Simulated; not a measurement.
Consider the following.

CrAuO2:
```yaml
crystal:
  lattice:
    - [5.01588, 0.00000, 0.00000]
    - [0.00000, 2.97813, 0.00000]
    - [-1.58638, 0.00000, 6.19698]
  atoms:
    - { symbol: Cr, position: [0.50000, 0.00000, 0.50000] }
    - { symbol: Au, position: [0.00000, 0.00000, 0.00000] }
    - { symbol: O, position: [0.88983, 0.00000, 0.66305] }
    - { symbol: O, position: [0.11017, 0.00000, 0.33695] }
    - { symbol: Cr, position: [0.00000, 0.50000, 0.50000] }
    - { symbol: Au, position: [0.50000, 0.50000, 0.00000] }
    - { symbol: O, position: [0.38983, 0.50000, 0.66305] }
    - { symbol: O, position: [0.61017, 0.50000, 0.33695] }
```
The run is spin-polarised; directions of the spins, atom by atom: ↑ 0 0 0 ↓ 0 0 0.

This is the PBEsol-relaxed structure. x, y and z are the axes in which the lattice vectors are written.

Task: All from DFT-PBEsol with PAW potentials, unless another level is named. Predict the smallest direct gap on the standard path.

Result: 1.20 eV.

Task: Next, the electron effective mass?

Result: 0.54, 1.2, 1.2 mₑ (principal values).

Task: What about the band gap?

Result: 0.58 eV (indirect).

Task: Give the conduction-band minimum.

Result: off the standard path, at k = (0.302, 0.000, -0.083) in fractions of the reciprocal vectors.

Task: Next, the valence-band maximum?

Result: at E (k = 0.500, 0.500, 0.500 in fractions of the reciprocal vectors).

Space group C2/m. The workflow started from a Materials Project entry (that database holds measured and hypothetical structures alike); the Crystallography Open Database copy checked does not list it. Its standing as an ambient phase is unchecked. The cell lies within 0.15 Å of space group R-3m, so the lower symmetry may be a remainder of the relaxation or due to the spin order. The cell was relaxed with PBEsol under the symmetry of its start, as lowered by the spin order; whether a distortion lowers the energy is not shown. Spin order of the final state: antiferromagnetic, chosen from 4 collinear starts compared on coarse meshes (ties went to the first, and starts can fall back to one state), not a proven ground state. No Hubbard U is applied. Scalar-relativistic: spin–orbit coupling is off unless named, which matters more the heavier the elements.

Potentials: the later of the program's two PAW sets.
